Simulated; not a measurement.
Cr:
```
Cr
1.0
    0.00000     2.50397     2.50397
    2.50397     0.00000     2.50397
    2.50397     2.50397     0.00000
Cr
2
Direct
  0.00000   0.00000   0.00000
  0.25000   0.25000   0.25000
```

Relaxed with PBEsol. Special points in fractions of this cell's reciprocal vectors: Γ (0.000, 0.000, 0.000); X (0.500, 0.000, 0.500); U (0.625, 0.250, 0.625); K (0.375, 0.375, 0.750); L (0.500, 0.500, 0.500); W (0.500, 0.250, 0.750).

### Question
List the band energies nearest the Fermi level at these points for plane-wave PAW PBEsol.

### Answer
In eV from the Fermi level; about four levels below and three above (degenerate sets whole), none deeper than 8.9 eV; points with the same levels are listed once.

```tsv
k	below	above
Γ	-1.71 -1.71 -1.12 -1.12 -1.12	1.12 1.12 1.12
X	-1.07 -1.07 -0.01 -0.01	0.74 0.74 3.19 3.19
U	-2.50 -1.42 -0.65 -0.21	0.31 0.35 0.66
L	-1.60 -1.60 -1.17 -1.17	0.01 1.91 1.91
W	-0.67 -0.67 -0.04 -0.04	0.30 0.30 3.51 3.51
```

Space group Fd-3m (diamond). The start of the workflow was typed in or built on a structure type; neither database checked (COD, Materials Project) lists it. It is not the phase usual at ambient conditions (space group No. 229). The cell was relaxed with PBEsol under the symmetry of its start; whether a distortion lowers the energy is not shown. The workflow began spin-polarised and lost its moments. The volume moved by -17 % from the start of the relaxation.

Potentials: the earlier of the program's two PAW sets. The files were generated under PBE; for other functionals the program regenerates the frozen cores, and for LDA and PBEsol the local potential too.
